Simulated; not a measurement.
ZnSnO3:
```
ZnSnO3
1.0
    2.63500     1.52132     4.67356
   -2.63500     1.52132     4.67356
    0.00000    -3.04264     4.67356
Zn Sn O
2 2 6
Direct
  0.29384   0.29384   0.29384
  0.79384   0.79384   0.79384
  0.01178   0.01178   0.01178
  0.51178   0.51178   0.51178
  0.72467   0.11732   0.40267
  0.40267   0.72467   0.11732
  0.11732   0.40267   0.72467
  0.90267   0.61732   0.22467
  0.22467   0.90267   0.61732
  0.61732   0.22467   0.90267
```

DFT-r²SCAN with PAW potentials gives a gap of 2.00 eV without spin–orbit coupling, maximum at Γ, minimum at Γ.

Task: What happens when spin–orbit coupling is switched on?

Result: The gap falls by 0.01 eV, to 1.99 eV; maximum at Γ, minimum at Γ.

Task: Give the electron effective mass with spin–orbit coupling.

Result: 0.22 mₑ (isotropic).

Task: Give the hole effective mass with spin–orbit coupling.

Result: 1.6, 1.6, 11 mₑ (principal values).

Space group R3c. The cell was relaxed with r²SCAN under the symmetry of its start.

Potentials: the later of the program's two PAW sets.
